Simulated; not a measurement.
ZrSiO$_{4}$:
```yaml
crystal:
  lattice:
    - [-3.31180, 3.31180, 2.99435]
    - [3.31180, -3.31180, 2.99435]
    - [3.31180, 3.31180, -2.99435]
  atoms:
    - { symbol: Zr, position: [0.75000, 0.25000, 0.50000] }
    - { symbol: Zr, position: [0.00000, 0.00000, 0.00000] }
    - { symbol: Si, position: [0.25000, 0.75000, 0.50000] }
    - { symbol: Si, position: [0.50000, 0.50000, 0.00000] }
    - { symbol: O, position: [0.13687, 0.32090, 0.81597] }
    - { symbol: O, position: [0.07090, 0.75493, 0.68403] }
    - { symbol: O, position: [0.50493, 0.32090, 0.18403] }
    - { symbol: O, position: [0.07090, 0.38687, 0.31597] }
    - { symbol: O, position: [0.61313, 0.92910, 0.68403] }
    - { symbol: O, position: [0.67910, 0.86313, 0.18403] }
    - { symbol: O, position: [0.24507, 0.92910, 0.31597] }
    - { symbol: O, position: [0.67910, 0.49507, 0.81597] }
```

Relaxed with r²SCAN. Independent-particle spectrum: no excitons, no local fields, no scissors shift; 0.1 eV broadening; ε₁ of the summed bands alone.

Tabulate the dielectric function from r²SCAN (plane waves, PAW).



```
E (eV)  ε₁ xx  ε₂ xx  ε₁ zz  ε₂ zz
------  -----  -----  -----  -----
0.0      3.60   0.00   3.88   0.00
0.3      3.61   0.00   3.88   0.00
0.6      3.62   0.00   3.89   0.00
0.9      3.63   0.00   3.90   0.00
1.2      3.65   0.00   3.92   0.00
1.5      3.68   0.00   3.95   0.00
1.8      3.71   0.00   3.99   0.00
2.1      3.75   0.00   4.03   0.00
2.4      3.80   0.00   4.09   0.00
2.7      3.86   0.00   4.15   0.00
3.0      3.94   0.00   4.23   0.00
3.3      4.02   0.00   4.32   0.00
3.6      4.13   0.00   4.43   0.00
3.9      4.26   0.00   4.56   0.00
4.2      4.43   0.00   4.72   0.00
4.5      4.64   0.00   4.92   0.00
4.8      4.94   0.00   5.17   0.00
5.1      5.40   0.00   5.53   0.00
5.4      6.35   0.02   6.13   0.02
5.7      8.36   2.00   6.99   0.63
6.0      5.05   4.33   7.34   1.68
6.3      3.76   3.87   7.36   2.32
6.6      4.16   2.40   7.93   3.42
6.9      4.65   2.43   6.50   5.15
7.2      4.83   2.71   4.89   4.66
7.5      4.17   3.76   5.46   4.41
7.8      4.89   3.64   7.63   5.26
8.1      3.25   5.70   3.63   8.02
8.4      2.36   3.31   1.16   8.09
8.7      3.52   3.20   0.96   5.61
9.0      3.27   4.61  -0.10   5.32
9.3      2.35   5.02   0.61   3.53
9.6      1.12   4.73   1.57   3.89
9.9      0.67   3.25   0.75   3.83
10.2     1.48   2.89   1.43   3.94
10.5     1.44   3.64   0.57   3.93
10.8     1.09   3.61   0.45   3.62
11.1     0.47   3.17   0.48   3.82
11.4     0.26   2.97   0.04   3.17
11.7     0.20   2.24  -0.54   2.65
12.0     0.59   1.91  -0.17   2.23
```

From ε at 6.4 eV (xx: 3.39 + 2.88i), find n, k, the normal reflectivity and the absorption coefficient.

n = 1.98, k = 0.727, R = 16 %, α = 2kE/ħc = 470000 cm⁻¹.

With all bands, ε∞ without local fields is 3.80 (xx = yy), 4.05 (zz). DFPT, with local fields, gives 3.81 (xx = yy), 4.01 (zz).

Space group I4_1/amd. Symmetry was held in the r²SCAN relaxation; of distortions, only those at the zone centre were tested. No spin polarisation was allowed. Scalar-relativistic: spin–orbit coupling is off unless named, which matters more the heavier the elements.

Potentials: the later of the program's two PAW sets.
